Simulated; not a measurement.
SiRu:
```yaml
crystal:
  lattice:
    - [2.91296, 0.00000, 0.00000]
    - [0.00000, 2.91296, 0.00000]
    - [0.00000, 0.00000, 2.91296]
  atoms:
    - { symbol: Si, position: [0.50000, 0.50000, 0.50000] }
    - { symbol: Ru, position: [0.00000, 0.00000, 0.00000] }
```

Relaxed with r²SCAN. Special points in fractions of this cell's reciprocal vectors: Γ (0.000, 0.000, 0.000); X (0.000, 0.500, 0.000); M (0.500, 0.500, 0.000); R (0.500, 0.500, 0.500).

Problem. List the band energies nearest the Fermi level at these points for r²SCAN with spin–orbit coupling in a plane-wave PAW code.

Solution. In eV from the Fermi level; about four levels below and three above (degenerate sets whole), none deeper than 8.9 eV; points with the same levels are listed once.

| k | below | above |
|---|---|---|
| Γ | -1.14 -1.14 -1.14 -1.14 -0.92 -0.92 | 2.61 2.61 2.87 2.87 2.87 2.87 |
| X | -3.57 -3.57 -0.71 -0.71 | 1.26 1.26 5.50 5.50 |
| M | -2.80 -2.80 -2.69 -2.69 | 0.73 0.73 3.60 3.60 |
| R | -7.62 -7.62 -3.12 -3.12 | 0.84 0.84 0.84 0.84 |

Space group Pm-3m (CsCl type). The first step of the workflow began from a Materials Project structure, measured or hypothetical; the Crystallography Open Database copy checked does not list it. Whether it is the stable phase at ambient conditions was not checked. Symmetry was held in the r²SCAN relaxation; its stability against distortions is not shown here. The run is not spin-polarised.

Potentials: the later of the program's two PAW sets.
